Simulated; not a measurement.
Consider the following.

MgTiNO:
```
MgTiNO
1.0
    2.99349     0.00000     0.00000
    0.00000     2.99349     0.00000
    0.00000     0.00000    17.21506
Ti N Mg O
4 4 4 4
Cartesian
  1.49674   0.00000  14.09683
  0.00000   1.49674  16.15290
  1.49674   0.00000   1.06216
  0.00000   1.49674   3.11823
  0.00000   1.49674  13.98988
  1.49674   0.00000  16.15132
  0.00000   1.49674   1.06374
  1.49674   0.00000   3.22518
  1.49674   0.00000   5.39944
  0.00000   1.49674   7.54026
  1.49674   0.00000   9.67480
  0.00000   1.49674  11.81562
  0.00000   1.49674   5.40570
  1.49674   0.00000   7.53965
  0.00000   1.49674   9.67541
  1.49674   0.00000  11.80936
```

This is the PBE-relaxed structure.

Task: All from plane-wave PAW PBE, unless another level is named. Give the electronic character.

Result: metallic (no gap).

Task: And the formation energy from the elements (no fitted shifts)?

Result: -2.15 eV/atom.

Task: And the density of states at the Fermi level?

Result: 0.25 states/eV per atom (mean over ±0.08 eV).

Space group P4/nmm. The start of the workflow was typed in or built on a structure type; neither database checked (COD, Materials Project) lists it. Whether it is the stable phase at ambient conditions was not checked. The cell was relaxed with PBE under the symmetry of its start; its stability against distortions is not shown here. The workflow began spin-polarised and lost its moments. The compound may be a true metal, but semilocal functionals without U, or a wrong spin order, can also close a gap. The references are the lowest solids computed at this level, not always the standard phases (solids in place of the gases).

Potentials: the earlier of the program's two PAW sets.
